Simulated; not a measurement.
## Screening candidate structures of Zr3S2

Theory: DFT PBE, scalar-relativistic, plane waves, PAW. Each cell gets a short relaxation within its symmetry: 420 eV, a coarse mesh through Γ, smearing of 0.2 eV, at most 16 steps to 0.08 eV/Å and 0.8 GPa. No spin polarisation. Energies are free energies per atom, good to about 0.1 eV/atom between metallic cells, end volumes are rough, and groups of ends are read at 0.1 Å.

The candidates are structure types from databases with the species swapped, cells proposed by chemical analogy and random cells on Wyckoff sites, with guessed sizes.

```
 #                     made from                    sites  V start (Å³/atom)
 1          Nb3Ga2 cell (P4/mbm)          Zr 4h, 2a; S 4g               19.2
 2  proposed by analogy (P4/mbm)          Zr 4h, 2a; S 4g               18.7
 3   proposed by analogy (P-3m1)          Zr 1a, 2d; S 2d               18.7
 4          random sites (Pm-3m)          Zr 3d; S 1a, 1b               20.4
 5       random sites (I4_1/amd)          Zr 8e, 4b; S 8d               19.9
 6         random sites (P6_3mc)          Zr 6c; S 2b, 2b               23.0
 7         random sites (P6/mmm)          Zr 2d, 1b; S 2c               22.3
 8           random sites (P4mm)          Zr 2c, 1a; S 2c               18.8
 9           Fe3Ge2 cell (P-6m2)      Zr 2g, 1e; S 1f, 1c               18.4
10   proposed by analogy (P-3m1)          Zr 1a, 2d; S 2d               18.7
11          random sites (P-3m1)          Zr 2c, 1a; S 2d               19.9
12              Ni3S2 cell (R32)              Zr 9e; S 6c               17.2
13         random sites (I4/mmm)          Zr 8i, 4e; S 8h               23.4
14            random sites (R3m)          Zr 9b; S 3a, 3a               19.0
15       random sites (I4_1/amd)          Zr 8e, 4b; S 8e               20.3
16           random sites (C2/m)      Zr 4f, 2c; S 2d, 2b               23.5
17   proposed by analogy (P-62m)              Zr 3f; S 2d               18.7
18           Ga3Ni2 cell (P-3m1)          Zr 1a, 2d; S 2d               18.0
19            Cu3Te2 cell (P4mm)      Zr 2c, 1a; S 1a, 1b               17.8
20          Er3Ru2 cell (P6_3/m)          Zr 6h; S 2b, 2c               20.6
21          random sites (Fd-3m)        Zr 16c, 8b; S 16d               19.6
22         random sites (P6/mmm)          Zr 2c, 4h; S 4h               21.9
23            Zr3Cd2 cell (Pmmm)  Zr 1c, 1b, 1a; S 1h, 1d               26.1
24         random sites (P4/nmm)      Zr 2b, 2a, 2c; S 4f               20.3
25         random sites (P6/mmm)          Zr 2d, 1a; S 2c               19.8
26         random sites (I4/mmm)          Zr 4e, 2b; S 4c               20.0
27            In2Se3 cell (C2/m)          Zr 2c, 4i; S 4i               19.5
28          random sites (Pm-3m)          Zr 6e; S 1b, 3c               23.1
29             Ni3Se2 cell (R32)              Zr 9d; S 6c               17.2
30           random sites (Fmm2)          Zr 4a, 8b; S 8d               23.0
31          random sites (P-62m)          Zr 3g; S 1a, 1b               22.6
32           random sites (Cmmm)      Zr 4h, 2c; S 2a, 2b               21.2
33  proposed by analogy (I4/mmm)          Zr 4e, 2a; S 4e               18.7
34           random sites (Immm)          Zr 4g, 2b; S 4i               22.7
35           random sites (R-3m)              Zr 9d; S 6c               22.1
```

Task: Rank the ends, and say which starts fall together.

Result: The lowest end has space group I4/mmm (No. 139) and 19.5 Å³/atom; only candidate 33 reaches it. The lowest start before relaxing, candidate 3, ends close behind. 1 other end lies within 0.1 eV/atom of it, so the top isn't resolved yet.

```
 #  E start (eV/atom)  E end (eV/atom)  end group  V end (Å³/atom)       finished  same end as
33               0.25             0.00     I4/mmm             19.5            yes            -
 2               0.34             0.07     P4/mbm             17.8            yes            -
 1               0.33             0.07     P4/mbm             17.8            yes            2
 3               0.19             0.11      P-3m1             19.4            yes            -
27               0.29             0.11      P-3m1             19.4            yes            3
17               0.25             0.15      P-62m             19.8            yes            -
29               1.35             0.16        R32             20.2            yes            -
12               1.33             0.16        R32             20.1            yes           29
34               1.10             0.28       Immm             18.5            yes            -
10               0.42             0.28      P-3m1             18.9            yes            -
18               0.56             0.28      P-3m1             19.0            yes           10
24               1.01             0.45     I4/mmm             24.3            yes            -
19               1.31             0.46       P4mm             22.0            yes            -
30               3.26             0.48       Fmm2             21.3            yes            -
 8               3.39             0.52     P4/mmm             24.6            yes            -
11               2.80             0.52      P-3m1             20.9  stopped early            -
20               0.88             0.55     P6_3/m             18.4            yes            -
26               1.04             0.58     I4/mmm             20.8            yes            -
13               1.45             0.60     I4/mmm             20.3            yes            -
 9               0.70             0.65      P-6m2             19.8            yes            -
25               1.84             0.73     P6/mmm             21.0            yes            -
35               0.81             0.76       R-3m             20.2            yes            -
14               1.03             0.76        R3m             23.1            yes            -
16               2.16             0.77       C2/m             23.0  stopped early            -
 6               3.01             0.78   P6_3/mmc             20.1            yes            -
 5               2.26             0.89   I4_1/amd             20.2  stopped early            -
 4               1.06             1.01      Pm-3m             22.1            yes            -
32               3.69             1.09       Cmmm             25.2            yes            -
15               4.10             1.28   I4_1/amd             20.8            yes            -
 7               3.51             1.31     P6/mmm             25.4            yes            -
21               2.42             1.54      Fd-3m             28.1            yes            -
31               4.42             1.84     P6/mmm             27.3            yes            -
23               3.38             2.00       Pmmm             29.2            yes            -
22               4.84             2.25     P6/mmm             32.8            yes            -
28               3.92             2.38      Pm-3m             25.4            yes            -
```

Energies count from the lowest end; groups are read at 0.1 Å. Cells stopped early, at the step cap or the time limit, are upper bounds. Ends are matched loosely, so a merged end can be a slightly distorted copy, and ends listed apart can be strained forms of one structure.

The runs shown took about 14 CPU minutes on Intel(R) Xeon(R) 6975P-C (Granite Rapids), a shared host. Some candidate types were left out of the draw beforehand, so a known form may be missing.
